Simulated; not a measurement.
Structure search for CrCN

All numbers below come from DFT PBE, scalar-relativistic, plane waves, PAW. Settings: cutoff 420 eV, Γ-centred meshes spaced at most about 0.3 Å⁻¹, and about 0.25 Å⁻¹ or finer for metals (2π included), Gaussian smearing. Spin is collinear in cells that carry moments; the others ran without spin or lost their moments.

Energies over the elements count from the elements' standard structures at the same level (N₂ as a molecule), with no fitted energy shifts.

All energies are static (0 K, no zero-point motion). Only the structures computed here compete, so a lower one can exist. The k mesh leaves some 4 meV/atom of noise in the energy of each metallic cell. No dispersion correction is applied, so the spacing and binding between layers, chains or molecules are poorly described (P3m1), and this can change margins and order among such cells. The reference form of C is held partly by dispersion forces, which this level lacks. Another magnetic order may lie lower.

Invented guesses were relaxed alike, and ends that match in structure, energy and magnetic state were merged. ΔE counts from the first row. Coordination counts C or N atoms around Cr (for each partner element, those within 1.25 times its shortest distance or 1.15 times the sum of covalent radii, where it is the nearest in units of that sum or under 1.3; a plus sign parts groups by distance over the sum of covalent radii). The ends were matched against large subsets of the Crystallography Open Database and the Materials Project, so a missing match doesn't prove that a structure is unreported.

```
#            reached from  type and space group  atoms  Å³/atom  coordination  ΔE (meV/atom)  gap on mesh (eV)           moments  in databases
1      TiOF type (P4/mmm)      P4/mmm (No. 123)      3      9.7          Cr 6              0              0.00              none      no match
2       TiSeS type (P3m1)        P3m1 (No. 156)      3     10.0          Cr 6              4              0.00              none      no match
3     CeCuGe type (P-6m2)       P-6m2 (No. 187)      3      8.4        Cr 3+6            108              0.00              none      no match
4     ErNiAs type (P-6m2)       P-6m2 (No. 187)      3      8.7        Cr 3+6            335              0.00  parallel, 0.3 μB      no match
5  CrCoGe type (P6_3/mmc)    P6_3/mmc (No. 194)      6      7.9         Cr 12            725              0.00              none      no match
```

The first two are tied within the noise. The first: Space group P4/mmm (No. 123), tetragonal, a = 2.746 Å, c = 3.850 Å. Around Cr lie 2 C at 1.93 Å and 4 N at 1.94 Å; C has 2 Cr at 1.93 Å; around N lie 4 Cr at 1.94 Å. Its energy over the elements is +1.18 eV/atom. The separate elements lie lower, so it is unstable against them. An observed structure of this formula, if there is one, may be missing.

```
Cr C N
1.0
     2.74611    0.00000    0.00000
     0.00000    2.74611    0.00000
     0.00000    0.00000    3.85014
Cr C N
1 1 1
Direct
  0.00000 0.00000 0.00000
  0.00000 0.00000 0.50000
  0.50000 0.50000 0.00000
```

The second: Space group P3m1 (No. 156), trigonal, a = 2.803 Å, c = 4.402 Å. Cr has 3 N at 1.88 Å and 3 C at 1.98 Å; C is surrounded by 3 Cr at 1.98 Å; N is surrounded by 3 Cr at 1.88 Å. Counting C or N atoms around Cr, the first and the second both have Cr 6. Cells relaxed within their symmetry can be saddle points.

```cif
data_structure
_symmetry_space_group_name_H-M 'P3m1'
_symmetry_Int_Tables_number 156
_cell_length_a 2.8028
_cell_length_b 2.8028
_cell_length_c 4.4019
_cell_angle_alpha 90.000
_cell_angle_beta 90.000
_cell_angle_gamma 120.000
_cell_volume 29.95
loop_
_atom_site_label
_atom_site_type_symbol
_atom_site_symmetry_multiplicity
_atom_site_Wyckoff_symbol
_atom_site_fract_x
_atom_site_fract_y
_atom_site_fract_z
_atom_site_occupancy
Cr1 Cr 1 b 0.33333 0.66667 0.98706 1
C1 C 1 c 0.66667 0.33333 0.24546 1
N1 N 1 a 0.00000 0.00000 0.76749 1
```
